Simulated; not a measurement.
RuW:
```yaml
crystal:
  lattice:
    - [0.00000, 2.53754, 2.53754]
    - [2.53754, 0.00000, 2.53754]
    - [2.53754, 2.53754, 0.00000]
  atoms:
    - { symbol: Ru, position: [0.00000, 0.00000, 0.00000] }
    - { symbol: W, position: [0.50000, 0.50000, 0.50000] }
```

Relaxed with PBEsol. Special points in fractions of this cell's reciprocal vectors: Γ (0.000, 0.000, 0.000); X (0.500, 0.000, 0.500); U (0.625, 0.250, 0.625); K (0.375, 0.375, 0.750); L (0.500, 0.500, 0.500); W (0.500, 0.250, 0.750).

**Question.** List the band energies nearest the Fermi level at these points for plane-wave PAW PBEsol with spin–orbit coupling.

**Answer.** In eV from the Fermi level; about four levels below and three above (degenerate sets whole), none deeper than 8.9 eV; points with the same levels are listed once.

```tsv
k	below	above
Γ	-4.90 -4.90 -4.90 -4.90 -4.68 -4.68	2.89 2.89 2.89 2.89
X	-0.96 -0.96 -0.85 -0.85	1.07 1.07 1.41 1.41
U	-3.22 -3.22 -1.57 -1.57	0.32 0.32 1.13 1.13
L	-1.44 -1.44 -1.27 -1.27	0.41 0.41 0.80 0.80
W	-1.04 -1.04 -0.99 -0.99	1.11 1.11 1.43 1.43
```

Space group Fm-3m (rock salt). The start of the workflow was typed in or built on a structure type; neither database checked (COD, Materials Project) lists it. Whether it is the stable phase at ambient conditions was not checked. The PBEsol relaxation kept the symmetry of its start. At this level the phase is mechanically unstable. The run is not spin-polarised. Its formation energy is positive at this level, so the cell may be metastable or incomplete.

Potentials: the earlier of the program's two PAW sets. The files were generated under PBE; for other functionals the program regenerates the frozen cores, and for LDA and PBEsol the local potential too.
